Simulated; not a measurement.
**Formation energy of RaSi2 (fluorite structure)**

Method: PBEsol, scalar-relativistic; no spin polarisation; PAW, 600 eV, 8×8×8 k-mesh, Gaussian smearing of 0.05 eV; PAW files: the program's generated set soft_2.

The start was a prototype's sites filled with these elements, not a measured cell.

The structure is cubic, space group Fm-3m (No. 225). The conventional cell has a = 7.352 Å, b = 7.352 Å, c = 7.352 Å, α = 90.00°, β = 90.00°, γ = 90.00°. Around Ra (site symmetry m-3m) lie 8 Si at 3.18 Å. Around Si (site symmetry -43m) lie 4 Ra at 3.18 Å. (Shells end 15 % past the nearest neighbour.)

The elements were computed in their standard states with the same datasets, cutoff and functional (metals past bismuth relaxed, though not below 94.5 % of their measured volumes, the rest of the way estimated from pressure and bulk modulus). Total energies depend on the potentials used, so only differences within one code and one set of settings carry meaning.

Energy of the relaxed cell (3 atoms, smearing extrapolated to zero): -16425.610 eV. Elements, in eV/atom: Ra -15185.392, Si -621.493.

Task: What is the formation energy?

Result: [-16425.610 − (1 × -15185.392 + 2 × -621.493)] / 3 = 0.92 eV/atom, or 89 kJ per mole of atoms.

The value is for 0 K, without zero-point energy. A positive value means that this structure is unstable even against the elements at this level.

These numbers lack spin–orbit coupling.

Time and hardware: 5 of the runs behind this (PBEsol single point; inputs of 3 atoms) took 1.5 to 7.2 s of wall time each (median 1.6 s), on 4 threads of Arm Neoverse V1. Launch command: `dft run input.yaml --threads 4 --pin off --max-ram 4096MiB --backend cpu --events-out ev --progress --plain --runs-dir out`. The hosts were shared, and the program was a development build.
